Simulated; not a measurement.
TiRh$_{3}$:
```
CELL_PARAMETERS angstrom
     -1.91287     1.91287     3.77407
      1.91287    -1.91287     3.77407
      1.91287     1.91287    -3.77407
ATOMIC_POSITIONS crystal
  Rh 0.50000 0.50000 0.00000
  Rh 0.75000 0.25000 0.50000
  Rh 0.25000 0.75000 0.50000
  Ti 0.00000 0.00000 0.00000
```

Relaxed with PBEsol. Special points in fractions of this cell's reciprocal vectors: Γ (0.000, 0.000, 0.000); X (0.000, 0.000, 0.500); P (0.250, 0.250, 0.250); N (0.000, 0.500, 0.000); M (0.500, 0.500, -0.500); S (0.314, 0.686, -0.314); S0 (-0.314, 0.314, 0.314); R (-0.128, 0.128, 0.500); G (0.500, 0.500, -0.128).

Task: List the band energies nearest the Fermi level at these points for plane-wave PAW PBEsol.

Result: In eV from the Fermi level; about four levels below and three above (degenerate sets whole), none deeper than 8.9 eV; points with the same levels are listed once.

| k | below | above |
|---|---|---|
| Γ | -1.58 -1.58 -1.03 -0.84 -0.26 | 1.19 1.77 2.17 |
| X | -1.65 -1.23 -0.90 -0.44 | 0.18 0.86 0.91 |
| P | -1.21 -1.21 -0.96 -0.55 | 0.12 1.86 1.86 |
| N | -1.85 -1.26 -1.10 -1.06 | 0.31 0.34 0.99 |
| M | -0.84 -0.23 -0.23 -0.04 | 0.44 1.19 2.42 |
| S | -1.10 -0.94 -0.66 -0.28 | 0.36 0.84 1.33 |
| R | -0.97 -0.35 -0.25 -0.25 | 0.03 0.58 2.33 |

Space group I4/mmm. A made-up cell: these elements were put on the sites of a structure type; neither database checked (COD, Materials Project) lists it. COD files the formula under space group No. 221, so this cell is another polymorph or a model. Its standing as an ambient phase is unchecked. The cell was relaxed with PBEsol under the symmetry of its start; of distortions, only those at the zone centre were tested. No spin polarisation was allowed. Scalar-relativistic: spin–orbit coupling is off unless named, which matters more the heavier the elements.

Potentials: the earlier of the program's two PAW sets. The files were generated under PBE; for other functionals the program regenerates the frozen cores, and for LDA and PBEsol the local potential too.
